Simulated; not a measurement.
The relaxed structure here is a generated cell of Ni: the first start was made by placing the elements on the sites of a structure type, and the end was not matched to a known phase here, so it may be hypothetical. Known forms of Ni include space group No. 225.

One stationary structure of Ni. All values below come from PBEsol (plane waves to 420 eV, PAW, scalar-relativistic).

```cif
data_Ni
_chemical_formula_sum 'Ni1'
_space_group_name_H-M_alt 'P 1'
_space_group_IT_number 1
_cell_length_a 2.38639
_cell_length_b 2.38639
_cell_length_c 2.38639
_cell_angle_alpha 109.471
_cell_angle_beta 109.471
_cell_angle_gamma 109.471
loop_
_space_group_symop_operation_xyz
  'x, y, z'
loop_
_atom_site_label
_atom_site_type_symbol
_atom_site_fract_x
_atom_site_fract_y
_atom_site_fract_z
_atom_site_occupancy
Ni1 Ni 0.00000 0.00000 0.00000 1
```

Determine the symmetry and give the standard cell with its independent sites.

Space group Im-3m (No. 229); a = 2.756 Å, b = 2.756 Å, c = 2.756 Å, α = 90.00°, β = 90.00°, γ = 90.00°

```csv
atom,site,symmetry,x,y,z
Ni,2a,m-3m,0.0000,0.0000,0.0000
```

This is the bcc (W type).

Give the shortest distances between elements (the closest pairs, up to four, under 3.6 Å).

Ni–Ni 2.39 Å.

The volume per atom is 10.46 Å³. The band gap is no gap (metallic). The density of states at the Fermi level is about 1.6 states/eV/atom (0.05 eV Fermi–Dirac broadening, 24×24×24 k-mesh) and the magnetic moment is net 0.52 μB/atom, ferromagnetic.

Spin state reached: ferromagnetic (net 0.52 μB/atom), from parallel starting moments; other spin orders were not run from this start.

The run could not lower the symmetry of its start; a shaken copy of this end point relaxes with PBEsol to Fm-3m (No. 225), 0.11 eV/atom lower.
